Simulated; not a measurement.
Al3Pt2 (space group P-3m1)

```xyz
5
Lattice="4.2042 0.0000 0.0000 -2.1021 3.6410 0.0000 0.0000 0.0000 5.1844" Properties=species:S:1:pos:R:3 pbc="T T T"
Al     0.0000     0.0000     0.0000
Al     0.0000     2.4273     3.3524
Al     2.1021     1.2137     1.8320
Pt     0.0000     2.4273     0.8536
Pt     2.1021     1.2137     4.3308
```

The slice is a (1 -1 0 0) plane (indices of the conventional cell) through the point (0.333, 0.667, 0.647) (fractional), spanned by u = [110] and v = [001] in vectors of this cell: u (4.20 Å) and v (5.18 Å, at 90° to u). It covers one period; positions are fractions (u, v).

Computed with PBEsol (plane waves to 420 eV, PAW, scalar-relativistic). k mesh 13×13×9. These are valence fields of a PAW run, semicore shells included where kept as valence: close to a nucleus they are smooth pseudo fields. Al3Pt2 is run without spin polarisation. Al3Pt2 was relaxed with its symmetry unable to fall. Spin-orbit coupling is left out, though Pt is heavy. This structure of Al3Pt2 comes from the Materials Project and wasn't matched to a measured cell, so whether it has been observed is unchecked.

### Question
What is the ELF at the midpoint of the shortest Al–Pt line in this plane (2.50 Å)?

### Answer
0.5.

### Question
What is the valence density on the shortest Al–Pt line in this plane (2.50 Å), at its midpoint?

### Answer
0.50 e/Å³.

### Question
The ELF has a maximum in the middle third of the Al–Pt line. Where, and how high?

### Answer
0.71, 0.9 Å from Al.

### Question
Sketch the valence electron density on this plane as a map.

### Answer
```
|      ....::::::................::::::....    |
|    ....::::::....................::::::....  |
|....::::::::........................::::::::..|
|::::::::::::........................::::::::::|
|------::::::::....................::::::::----|
|--------::::::....................::::::------|
|====------::::::................::::::------==|
|++======----::::::............::::::----======|
|****++++==----::::............::::----==++++**|
|%%####**++==--::::::........::::::--==++**####|
|@@@@%%##**==----::::::....::::::----==**##%%@@|
|@@@@@@%%**++==--::::::::::::::::--==++**%%@@@@|
|@@@@@@%%##++==--::::::::::::::::--==++##%%@@@@|
|@@@@@@%%##++==--::::::::::::::::--==++##%%@@@@|
|@@@@@@%%**++==--::::::::::::::::--==++**%%@@@@|
|@@@@%%##**==----::::::::::::::::----==**##%%@@|
|%%####**++==----::::::::::::::::----==++**####|
|****++====----::::::--------::::::----====++**|
|======------::::::------------::::::------====|
|--------::::::::----------------::::::::------|
|------::::::::::----------------::::::::::----|
|::::::::::::::::----------------::::::::::::::|
|::::::::::::::::----------------::::::::::::::|
|::::::::::::::::----------------::::::::::::::|
|......::::::::::::------------::::::::::::....|
|    ....::::::::::::::::::::::::::::::::....  |
|      ..::::::::::::::::::::::::::::::::..    |
|      ....::::::::::::::::::::::::::::....    |
```
Scale: ten equal steps from -1.24 (start of ' ') to 1.08 (end of '@'), in the order ' .:-=+*#%@'. Values: log₁₀ of the valence density in e/Å³. The map has 23 points along u (two characters each, u = 0 at the left) and 28 along v (v = 0 in the bottom row). The scale is logarithmic, as a density can span decades between atoms and voids.
